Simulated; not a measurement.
Al₂HgSe₄ (I-4), relaxed with PBEsol (plane waves, PAW): a = 5.7297 Å, b = 5.7297 Å, c = 10.7749 Å, α = 90.00°, β = 90.00°, γ = 90.00°.

* **gap (eV)**: 1.47
* **B₀ by P(V) fit (GPa)**: 37.0

Q: The same phase is relaxed and computed with HSE06 in the same code. What are the cell and these values now?

A: a = b = 5.812 Å, c = 10.843 Å, α = β = γ = 90.00°.

- gap (eV) = 2.42
- B₀ by P(V) fit (GPa) = 36.8

Standing as an ambient phase not checked: Al2HgSe4, I-4 (Al on 2d, Al on 2b, Hg on 2a, Se on 8g). All cells were relaxed under the symmetry of their starts (and spin orders); stability against distortions was not tested throughout. Spin–orbit coupling is left out wherever it is not named.

Potentials: the later of the program's two PAW sets.

The program is a plane-wave DFT code.
